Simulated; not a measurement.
SiOs (CsCl type), relaxed with r²SCAN (plane waves, PAW): a = b = c = 2.936 Å, α = β = γ = 90.00°.

| Property | Result |
|---|---|
| ΔH_f (eV/atom) | -0.34 |
| B₀ by P(V) fit (GPa) | 315 |

Question: The same phase is relaxed and computed with LDA in the same code. What are the cell and these values now?

Answer: a = b = c = 2.919 Å, α = β = γ = 90.00°.

- ΔH_f (eV/atom) = -0.40
- B₀ by P(V) fit (GPa) = 318

Standing as an ambient phase not checked: SiOs, CsCl type. All cells were relaxed under the symmetry of their starts (and spin orders); stability against distortions was not tested throughout. Rows with no word on spin ran without spin polarisation. Scalar-relativistic: spin–orbit coupling is off unless named, which matters more the heavier the elements.

Potentials: the earlier of the program's two PAW sets. The files were generated under PBE; for other functionals the program regenerates the frozen cores, and for LDA and PBEsol the local potential too.

The program is a plane-wave DFT code.

Formation energies count from the lowest solids of the elements computed at the same level, not from gases.
